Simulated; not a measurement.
The relaxed structure here is a generated cell of Y: the first start was made by placing the elements on the sites of a structure type, and the end was not matched to a known phase here, so it may be hypothetical. Known forms of Y include space group No. 194.

The end point of a relaxation of Y. Level of theory: r2SCAN (plane waves to 500 eV, PAW, scalar-relativistic).

```
CELL_PARAMETERS angstrom
      0.00000     2.88853     6.23279
      1.87934     0.00000     6.23279
      1.87934     2.88853     0.00000
ATOMIC_POSITIONS crystal
  Y  0.86138 0.86138 0.13862
  Y  0.13862 0.13862 0.86138
```

Problem. Determine the symmetry and give the standard cell with its independent sites.

Solution. Space group Fmmm (No. 69); a = 3.7587 Å, b = 5.7771 Å, c = 12.4656 Å, α = β = γ = 90.00°

```
atom  site  symmetry       x       y       z
----  ----  --------  ------  ------  ------
Y       8i       mm2  0.0000  0.0000  0.1386
```

Problem. Give the shortest distances between elements (the closest pairs, up to four, under 3.6 Å).

Solution. Y–Y 3.35 Å.

| Item | Value |
|---|---|
| Volume per atom | 33.83 Å³ |
| Density | 4.36 g/cm³ |
| Band gap | zero (metallic) |
| Density of states at the Fermi level | about 0.89 states/eV/atom (0.05 eV Fermi–Dirac broadening, 15×15×15 k-mesh) |

No spin polarisation in the result.

The run could not lower the symmetry of its start; a shaken copy of this end point relaxes with r2SCAN to Fm-3m (No. 225), 0.14 eV/atom lower.
